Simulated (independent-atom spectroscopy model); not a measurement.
# X-ray reflectivity of SrTiO₃ / GaN / CdTe / Si

Model calculation of the specular X-ray reflectivity by Parratt recursion with Névot-Croce roughness and Henke factors; no beam divergence or background; θ is the grazing angle of incidence, not 2θ. Photon energy 17479.3 eV; layers from the top.

```tsv
layer	density (g/cm³)	thickness (nm)	roughness of its top (nm)
SrTiO₃	4.85	26.7	0.49
GaN	5.32	3.06	0.82
CdTe	5.58	4.67	0.76
Si	2.33	substrate	0.29
```

(θ (°), log₁₀ R): (0.060, -0.02), (0.070, -0.02), (0.080, -0.03), (0.090, -0.03), (0.100, -0.04), (0.110, -0.05), (0.120, -0.07), (0.130, -0.10), (0.140, -0.22), (0.150, -0.98), (0.160, -0.74), (0.170, -0.86), (0.180, -1.67), (0.190, -1.64), (0.200, -1.27), (0.210, -1.39), (0.220, -1.92), (0.230, -2.44), (0.240, -1.94), (0.250, -1.82), (0.260, -2.01), (0.270, -2.49), (0.280, -2.64), (0.290, -2.31), (0.300, -2.24), (0.310, -2.45), (0.320, -2.96), (0.330, -3.04), (0.340, -2.61), (0.350, -2.48), (0.360, -2.61), (0.370, -3.07), (0.380, -3.81), (0.390, -3.12), (0.400, -2.77), (0.410, -2.74), (0.420, -2.98), (0.430, -3.61), (0.440, -4.06), (0.450, -3.29), (0.460, -3.04), (0.470, -3.08), (0.480, -3.39), (0.490, -4.11), (0.500, -4.02), (0.510, -3.48), (0.520, -3.34), (0.530, -3.45), (0.540, -3.87), (0.550, -4.52)

The reflectivity stays below one half from 0.15° on. Away from its ends the grid shows 8 minima deeper than 0.02 in log₁₀ R, and log₁₀ R is -4.5 at 0.55°.
